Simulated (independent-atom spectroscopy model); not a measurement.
**Angle-resolved photoemission from 5.6 nm HfO₂ on MgO**

Calculated: angle-resolved photoelectron peak ratio of a uniform film on a substrate, with effective attenuation lengths from TPP-2M inelastic mean free paths (nominal band gaps) corrected for elastic scattering by the single-scattering albedo, Dirac-Hartree-Slater cross sections, magic-angle geometry in the dipole approximation. Angles are from the surface normal. Film HfO₂ (8.59 g/cm³) on MgO (3.58 g/cm³), photon energy 1253.6 eV, peaks Hf 4d5/2 (film) and Mg 2s (substrate).

Attenuation lengths: 1.50 nm for the film peak in the film, 1.64 nm for the substrate peak in the film and 2.41 nm in the substrate.

The ratio is R = R∞·[1 − exp(−d/(L_f cos θ))]/exp(−d/(L_s cos θ)), with L_f and L_s the first two lengths and R∞ = 4.030 the ratio of the bulk signals, which holds the third.

```
emission angle (°)  film/substrate ratio
                 0                   120
                10                   127
                20                   150
                30                   206
```
